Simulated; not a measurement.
# Property card for TiC₂

TiC2:
```xyz
3
Lattice="2.6703 0.0000 0.0000 -1.3352 2.3126 0.0000 0.0000 0.0000 3.8634" Properties=species:S:1:pos:R:3 pbc="T T T"
Ti     0.0000     0.0000     0.0000
C      0.0000     1.5417     1.9317
C      1.3352     0.7709     1.9317
```

Space group P6/mmm (No. 191); conventional cell a = b = 2.6703 Å, c = 3.8634 Å, α = β = 90.00°, γ = 120.00°.

Method: plane-wave PAW PBE. Structure relaxed to zero pressure with the same functional. Other levels are named where they apply.

Cell and energy:

```json
{
 "volume_per_atom": "7.95 Å³",
 "density": "5.00 g/cm³",
 "Formation energy from the elements (no fitted shifts)": "0.57 eV/atom"
}
```

Electronic structure:

```json
{
 "electronic_character": "metallic (no gap)",
 "Density of states at the Fermi level": "0.30 states/eV per atom (mean over ±0.08 eV)"
}
```

The start of the workflow was typed in or built on a structure type; neither database checked (COD, Materials Project) lists it. Whether it is the stable phase at ambient conditions was not checked. The PBE relaxation kept the symmetry of its start; whether a distortion lowers the energy is not shown. No spin polarisation was allowed. The volume moved by 22 % from the start of the relaxation. Its formation energy is positive at this level, so the cell may be metastable or incomplete. The references are the lowest solids computed at this level, not always the standard phases.

Potentials: the earlier of the program's two PAW sets.
